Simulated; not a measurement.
Unnamed-code input:

Unnamed-code input:
```yaml
crystal:
  lattice:
    - [3.3769941179, 1.949708463, 2.7561944731]
    - [-3.3769941179, 1.949708463, 2.7561944731]
    - [0.0, -3.8994169261, 2.7561944731]
  atoms:
    - { symbol: V, position: [0.7488975521, 0.0, 0.2511024479] }
    - { symbol: V, position: [0.2511024479, 0.7488975521, 0.0] }
    - { symbol: V, position: [0.0, 0.2511024479, 0.7488975521] }
    - { symbol: Si, position: [0.2432946889, 0.2432946889, 0.2432946889] }
    - { symbol: Si, position: [0.7567053111, 0.7567053111, 0.7567053111] }
    - { symbol: Mo, position: [0.7495220311, 0.5, 0.2504779689] }
    - { symbol: Mo, position: [0.2504779689, 0.7495220311, 0.5] }
    - { symbol: Mo, position: [0.5, 0.2504779689, 0.7495220311] }
kpoints:
  mp_grid: { grid: [9, 9, 9] }
hamiltonian:
  xc: r2scan
  pseudopotentials: { kind: paw }
scf:
  occupations: { method: gaussian, width: 0.05 }
relax:
  f_tol: 0.01
  max_steps: 60
  cell: { stress_tol: 0.015 }
output: { eigenvalues: true }
```

Output (shortened):

```
Relaxation: its limit of steps is 60 (relax.max_steps)
Pseudopotentials: kind: paw
Pseudopotential: V, paw, valence charge 13
Pseudopotential: Si, paw, valence charge 4
Pseudopotential: Mo, paw, valence charge 14
Functional definition: r2SCAN
Crystal: 8 atoms, lattice volume = 108.883 Å³
Basis set: ecut = 500 eV, 2777 PW (Γ), exchange–correlation on 144×144×144 points (64 copies of the dense FFT grid, shifted against one another)
Bands: 54, of which v1, the nominal top of the filled ones, is band 45 counted from 1 (44 counted from 0)
Symmetry: 6 space group operations
Space group: R32 (ITA 155), of the structure as read, at distance tolerance 4.8e-5 Å
k-points: 85 of 729 (time reversal used)
PAW frozen core: V, regenerated for the run's functional
PAW frozen core: Si, regenerated for the run's functional
PAW frozen core: Mo, regenerated for the run's functional
Initial wavefunctions: pseudopotential atomic-orbital guess
Eigensolver: davidson
Functional: x = r2scan, c = r2scan; τ floored in thin density (d = 2e-4 eV/Å³)
all-band conjugate gradients solve this SCF's bands
SCF 1 converged in 9 iterations: F = -24936.242997 eV  dr2 = 4.57e-10
relax step   1: F+E_penalty+E_count = -24936.24299708 eV  Δ(F+E_penalty+E_count) = +0.000e0 eV  max|allowed force component| = 6.784e-3 eV/Å  Δτ_max = 0.0000 Å  P = -0.006 GPa  Ω = 108.883 Å³  (9 SCF iters, dr2 threshold 1.00e-7 eV, accepted)
Crystal: 8 atoms, lattice volume = 108.883 Å³
Initial density: handed on by an earlier stage of this run
Initial wavefunctions: pseudopotential atomic-orbital guess (no wavefunctions were taken with the density)
SCF 2 converged in 6 iterations: F = -24936.242997 eV  dr2 = 4.11e-12
relax step   2: F+E_penalty+E_count = -24936.24299708 eV  Δ(F+E_penalty+E_count) = -1.128e-10 eV  max|allowed force component| = 6.792e-3 eV/Å  Δτ_max = 0.0000 Å  P = -0.006 GPa  Ω = 108.883 Å³  stress off target by 1.03e-2 GPa  SCF on the basis re-selected …
SCF converged after 6 iterations
Free energy (F): -24936.242997 eV
Harris-Foulkes:  -24936.242997 eV  (|F-HF|=3.64e-12)
Internal energy: -24936.237724 eV  (E = F + TS)
E sigma→0 (E₀):  -24936.240361 eV
Entropy (-TS):   -0.005273 eV (-0.659 meV/atom)
Fermi energy:    18.032321 eV
--- Per-component energies (eV) ---
  E_band       = -660.138246
  E_kinetic    = 2428.076510
  E_local      = -5788.777204  (includes V_loc(G=0)·N_el)
  E_nonlocal   = 338.843197
  E_hartree    = 2378.994383
  E_xc         = -1025.975438
  E_vxc        = -1432.974155  (∫ρ·V_xc dr)
  E_paw        = -14056.634921  (= ΣΔE_a)
  E_vpaw       = -1055.866191  (= ΣTr[D̂ρ^β])
  E_aug_tail   = 0.000535  (compensation charges beyond the density's cutoff)
  E_vtau       = 92.570402  (kinetic-family band-sum trace: ∫τ·v_τ [+ j·A + Jᵃ·Aᵃ] dr)
  E_ewald      = -9209.150967
  E_core_change = -1.613820  (= ΣΔE_core)
  E_smearing   = -0.005273  (= −TS)
  E_closure    =  0.000000  (closes the sum)
  Σ components = -24936.242997   (vs F -24936.242997, Δ=0.00e0)
--- Forces (eV/Å), atoms counted from 1 ---
  atom   1  V     -0.00339595    -0.00588197     0.00000000
  atom   2  V      0.00679191     0.00000000     0.00000000
  atom   3  V     -0.00339595     0.00588197     0.00000000
  atom   4  Si     0.00000000     0.00000000    -0.00194889
  atom   5  Si     0.00000000     0.00000000     0.00194889
  atom   6  Mo    -0.00118070    -0.00204503     0.00000000
  atom   7  Mo     0.00236140     0.00000000     0.00000000
  atom   8  Mo    -0.00118070     0.00204503     0.00000000
  max |Σ_I F_I| component: 1.34e-16 eV/Å
--- Stress (GPa, compression-positive) ---
       -0.010264       0.000000       0.000000
        0.000000      -0.010264       0.000000
        0.000000       0.000000       0.002059
  P = ⅓ Tr σ = -0.0062 GPa (-0.062 kbar)
  The stress holds the Pulay correction. Without it, at fixed plane waves, as pw.x and ABINIT print it: P = -0.0668 GPa
  The stress includes an estimate of the error left by incomplete SCF convergence (largest component  0.0000 GPa …
--- Band table (eV; the first three rows and the last of 85) ---
  k-point 0: bands = ["-48.6017", "-48.5649", "-48.5649", "-44.4782", "-44.3960", "-44.3960", "-21.7131", "-21.7131", "-21.6140", "-21.3368", "-21.3164", "-21.3164", "-21.1803", "-21.1803", "-21.1460", "-18.0241", "-17.9440", "-17.9440", "-17.7459", …
  k-point 1: bands = ["-48.6008", "-48.5674", "-48.5627", "-44.4773", "-44.4028", "-44.3913", "-21.7124", "-21.6984", "-21.6072", "-21.3371", "-21.3263", "-21.3007", "-21.1848", "-21.1765", "-21.1479", "-18.0252", "-17.9763", "-17.9081", "-17.7737", …
  k-point 2: bands = ["-48.5983", "-48.5705", "-48.5607", "-44.4747", "-44.4107", "-44.3888", "-21.7089", "-21.6795", "-21.5716", "-21.3379", "-21.3318", "-21.2797", "-21.1904", "-21.1735", "-21.1533", "-18.0281", "-18.0029", "-17.8723", "-17.8399", …
  k-point 84: bands = ["-48.5760", "-48.5726", "-48.5692", "-44.4422", "-44.4322", "-44.4246", "-21.4846", "-21.4819", "-21.4745", "-21.3278", "-21.3185", "-21.2108", "-21.2003", "-21.1847", "-21.1765", "-18.1613", "-18.0496", "-18.0415", "-18.0142", …
  band table: 54 of 54 bands, residual norms ≤ 1.0e-3 eV
--- Relaxed structure (1 steps of the walk, 1 accepted, 1 SCFs on fresh bases) ---
  F+E_penalty+E_count = -24936.24299708 eV   max|allowed force component| = 6.792e-3 eV/Å   (the final SCF, on the basis selected at the relaxed cell)
to start a new deck from the relaxed geometry:
  cell:  # Å, volume = 108.8833 Å³
    - [3.3769941179103795, 1.9497084630106738, 2.7561944731117896]
    - [-3.3769941179103795, 1.9497084630106738, 2.7561944731117896]
    - [0.0, -3.8994169260713476, 2.75619447307642]
  atoms:
    - { symbol: V, position: [0.7488975521, 0.0, 0.25110244789999997] }
    - { symbol: V, position: [0.25110244789999997, 0.7488975520999999, 5.551115123125783e-17] }
    - { symbol: V, position: [5.551115123125783e-17, 0.2511024479000001, 0.7488975520999998] }
    - { symbol: Si, position: [0.2432946889, 0.2432946889, 0.24329468889999997] }
    - { symbol: Si, position: [0.7567053110999998, 0.7567053110999998, 0.7567053110999998] }
    - { symbol: Mo, position: [0.7495220311, 0.5, 0.2504779689] }
    - { symbol: Mo, position: [0.25047796889999985, 0.7495220310999999, 0.4999999999999999] }
    - { symbol: Mo, position: [0.4999999999999999, 0.25047796889999985, 0.7495220310999998] }
```

Cost: about 2.4 core-minutes (a rough figure) on shared cores.

The workflow started from a Materials Project entry (that database holds measured and hypothetical structures alike); the Crystallography Open Database copy checked does not list it. With V and Mo taken as one species the cell has the higher symmetry Pm-3n, so it may be an ordered model of a mixed-site phase. Its standing as an ambient phase is unchecked. The r²SCAN relaxation kept the symmetry of its start; whether a distortion lowers the energy is not shown. The run is not spin-polarised. Scalar-relativistic: spin–orbit coupling is off unless named, which matters more the heavier the elements.

Potentials: the later of the program's two PAW sets.

The unnamed code is a plane-wave DFT program.
